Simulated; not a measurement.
One crystal and one scan (energy against volume) at two levels, PBE (plane waves to 420 eV, PAW, scalar-relativistic) and PBEsol (plane waves to 420 eV, PAW, scalar-relativistic), each from its own relaxed cell and on its own mesh. The cell shown is that of PBE.

hypothetical CoSi₂ (space group P6/mmm)

```yaml
crystal:
  lattice:
    - [4.16386, 0.00000, 0.00000]
    - [-2.08193, 3.60601, 0.00000]
    - [0.00000, 0.00000, 2.49951]
  atoms:
    - { symbol: Co, position: [0.00000, 0.00000, 0.00000] }
    - { symbol: Si, position: [0.33333, 0.66667, 0.50000] }
    - { symbol: Si, position: [0.66667, 0.33333, 0.50000] }
```

The volume is varied about the relaxed value V₀ at fixed cell shape. Symmetry pins the atoms to their sites.

E stands for the smeared free energy. CoSi2 is run without spin polarisation. CoSi2 was placed on the given prototype; in this space group it isn't among the measured cells at hand, so it is a hypothetical phase, unless it forms under other conditions; the measured ambient cells at hand have space group No. 225. CoSi2 was relaxed with its symmetry unable to fall. With the shape held, the modulus is that of even scaling; a crystal free to change shape is softer. Percentages come from the unrounded values. Both scans cover V/V₀ from 0.900 to 1.100.

Results of PBE:

- Lattice constant a (Å): 4.164
- Lattice constant c (Å): 2.500
- Relaxed volume (Å³/atom): 12.51
- Pressure at the smallest volume (GPa): 20.0
- Energy cost of the largest compression (meV/atom): 71
- Energy cost of the largest expansion (meV/atom): 48
- Bulk modulus at fixed cell shape B₀ (third-order Birch-Murnaghan fit) (GPa): 148.5
- Pressure derivative B₀′ (fit): 4.7
- Pressure for 5 % compression (fit) (GPa): 8.6

Problem. What does PBEsol give for the same quantities?

Solution. 
```json
[
 {"quantity": "Lattice constant a (Å)", "PBEsol": "4.119", "PBE − PBEsol": "+0.045 (+1.1 %)"},
 {"quantity": "Lattice constant c (Å)", "PBEsol": "2.477", "PBE − PBEsol": "+0.023 (+0.9 %)"},
 {"quantity": "Relaxed volume (Å³/atom)", "PBEsol": "12.13", "PBE − PBEsol": "+0.38 (+3.1 %)"},
 {"quantity": "Pressure at the smallest volume (GPa)", "PBEsol": "21.7", "PBE − PBEsol": "-1.7 (-8 %)"},
 {"quantity": "Energy cost of the largest compression (meV/atom)", "PBEsol": "75", "PBE − PBEsol": "-4 (-5 %)"},
 {"quantity": "Energy cost of the largest expansion (meV/atom)", "PBEsol": "52", "PBE − PBEsol": "-4 (-6 %)"},
 {"quantity": "Bulk modulus at fixed cell shape B₀ (third-order Birch-Murnaghan fit) (GPa)", "PBEsol": "162.3", "PBE − PBEsol": "-13.8 (-8.5 %)"},
 {"quantity": "Pressure derivative B₀′ (fit)", "PBEsol": "4.5", "PBE − PBEsol": "+0.2 (+3 %)"},
 {"quantity": "Pressure for 5 % compression (fit) (GPa)", "PBEsol": "9.4", "PBE − PBEsol": "-0.8 (-8 %)"}
]
```

PBE gives the higher value for: lattice constant a; lattice constant c; relaxed volume. PBE gives the lower value for: pressure at the smallest volume; energy cost of the largest compression; energy cost of the largest expansion; bulk modulus at fixed cell shape B₀; pressure for 5 % compression. Neither level is exact: the differences show how much the result hangs on the functional.

(Under strain, the slope of the energy per volume gives the stress and its curvature an elastic modulus.)
